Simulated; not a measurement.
The relaxed structure here is a generated cell of As: the first start was made by placing the elements on the sites of a structure type, and the end was not matched to a known phase here, so it may be hypothetical. Known forms of As include space group No. 166.

The end point of a relaxation of As. Calculation: r2SCAN (plane waves to 500 eV, PAW, scalar-relativistic).

```
CELL_PARAMETERS angstrom
      3.64946     0.00000     0.00000
     -1.82473     3.16053     0.00000
      0.00000     0.00000     3.52859
ATOMIC_POSITIONS crystal
  As 0.33333 0.66667 0.75000
  As 0.66667 0.33333 0.25000
```

Problem. Determine the symmetry and give the standard cell with its independent sites.

Solution. Space group P6₃/mmc (No. 194); a = b = 3.649 Å, c = 3.529 Å, α = β = 90.00°, γ = 120.00°

```tsv
atom	site	symmetry	x	y	z
As	2d	-6m2	0.6667	0.3333	0.2500
```

Problem. Give the shortest distances between elements (the closest pairs, up to four, under 3.6 Å).

Solution. As–As 2.75 Å.

```yaml
volume_per_atom: 20.35 Å³
density: 6.11 g/cm³
band_gap: no gap (metallic)
Density of states at the Fermi level: about 0.49 states/eV/atom (0.05 eV Fermi–Dirac broadening, 15×15×13 k-mesh)
```

No spin polarisation in the result.

The run could not lose the symmetry of its start: the end is stationary, and may be a saddle point rather than a minimum.

All atoms sit on sites fixed by symmetry, so only the cell could relax.
